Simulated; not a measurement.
## Th2Ge3: relax at fixed volume, PBE (computed with an electronic-structure code, plane waves, PAW)

```
Ge Th
1.0
     4.30770    0.00000    0.00000
    -2.15385    3.73058    0.00000
     0.00000    0.00000    7.90458
Ge Th
3 2
Direct
  0.33333 0.66667 0.50000
  0.66667 0.33333 0.00000
  0.66667 0.33333 0.50000
  0.00000 0.00000 0.23548
  0.00000 0.00000 0.76452
```

Launched as:

```bash
dft run input.yaml --threads 8 --pin off --max-ram 12288MiB --backend cpu --events-out ev --progress --plain --runs-dir out
```

Input file:

```yaml
crystal:
  lattice:
    - [4.3077039708, 1.0e-10, 0.0]
    - [-2.1538519855, 3.7305810706, 0.0]
    - [0.0, 0.0, 7.9045835822]
  atoms:
    - { symbol: Ge, position: [0.3333333333, 0.6666666667, 0.5] }
    - { symbol: Ge, position: [0.6666666667, 0.3333333333, 0.0] }
    - { symbol: Ge, position: [0.6666666667, 0.3333333333, 0.5] }
    - { symbol: Th, position: [0.0, 0.0, 0.2354848987] }
    - { symbol: Th, position: [0.0, 0.0, 0.7645151013] }
basis:
  ecutwfc: 420
  ecutrho_ratio: 4
kpoints:
  mp_grid: { grid: [6, 6, 4] }
hamiltonian:
  xc: pbe
scf:
  occupations: { method: gaussian, width: 0.05 }
output:
  forces: true
  stress: true
  eigenvalues: true
relax:
  f_tol: 0.01
  max_steps: 40
  cell: { stress_tol: 0.1, fix: [volume] }
```

Output (shortened):

```
Engine: dft, aarch64-unknown-linux-gnu
Crystal: 5 atoms, lattice volume = 127.029 Å³
Basis set: ecut = 420 eV, 2409 PW (Γ), exchange–correlation on 60×60×108 points (8 copies of the dense FFT grid, shifted against one another)
Bands: 40, of which v1, the nominal top of the filled ones, is band 33 counted from 1 (32 counted from 0)
Symmetry: 12 space group operations
Space group: P-6m2 (ITA 187), of the structure as read, at distance tolerance 5.0e-5 Å
k-points: 21 of 144 (time reversal used)
Initial wavefunctions: pseudopotential atomic-orbital guess
Functional: x = pbe(κ = 0.804, μ = 0.2195149727645171), c = pbe(β = 0.06672455060314922)
SCF iter   1: F=—  HF=-39354.901155 eV  |F-HF|=—  |Δ(HF+E_count)|=         —  Δρ=4.67e-3  dr2=9.55e-2  ethr=1.77e-3  ⟨swp⟩=5.1  Hψ=3069  notcnv=0
[…]
Internal energy: -39354.883280 eV  (E = F + TS)
E sigma→0 (E₀):  -39354.886154 eV
Entropy (-TS):   -0.005749 eV (-1.150 meV/atom)
Fermi energy:    12.480952 eV
--- Forces (eV/Å), atoms counted from 1 ---
  atom   1  Ge    -0.00000000    -0.00000000     0.00000000
  atom   2  Ge     0.00000000    -0.00000000    -0.00000000
  atom   3  Ge     0.00000000     0.00000000     0.00000000
  atom   4  Th     0.00000000     0.00000000    -0.00043126
  atom   5  Th     0.00000000     0.00000000     0.00043126
--- Stress (GPa, compression-positive) ---
       -0.018404      -0.000000       0.000000
       -0.000000      -0.018404       0.000000
        0.000000       0.000000      -0.058388
  P = ⅓ Tr σ = -0.0317 GPa (-0.317 kbar)
--- Relaxed structure (3 steps of the walk, 2 accepted, 1 SCFs on fresh bases) ---
  F+E_penalty+E_count = -39354.88902888 eV   max|allowed force component| = 4.313e-4 eV/Å   (the final SCF, on the basis selected at the relaxed cell)
  cell:  # Å, volume = 127.0285 Å³
    - [4.308725569751599, 1.0776054576522974e-10, 1.8898896819651596e-20]
    - [-2.154362784969123, 3.731465801286583, -9.449448410235323e-21]
    - [3.4679242245024886e-20, -4.037920603765952e-34, 7.900835672498831]
  atoms:
    - { symbol: Ge, position: [0.33333333333333337, 0.6666666666666667, 0.4999999999999999] }
    - { symbol: Ge, position: [0.6666666666666666, 0.33333333333333337, 8.275480229788904e-36] }
    - { symbol: Ge, position: [0.6666666666666666, 0.33333333333333337, 0.4999999999999999] }
    - { symbol: Th, position: [-2.3680807064667232e-17, -1.4802973661453456e-17, 0.2353685417212247] }
    - { symbol: Th, position: [-2.3688708655860878e-17, -1.4802973661453228e-17, 0.7646314582787751] }
```

In short: gap on the mesh zero (metallic on this mesh); pressure 0.0 GPa; final cell a = 4.309 Å, b = 4.309 Å, c = 7.901 Å, α = 90.00°, β = 90.00°, γ = 120.00°.

Time: 7.1 s on 8 threads of Arm Neoverse V2, with other jobs on the host, peak memory 0.6 GiB.

Caveats: its cell was relaxed in this study with PBE, without a dispersion term; spin–orbit coupling is left out; the structure was taken from the Materials Project database, whose cells are computed, and wasn't matched to a measured crystal.
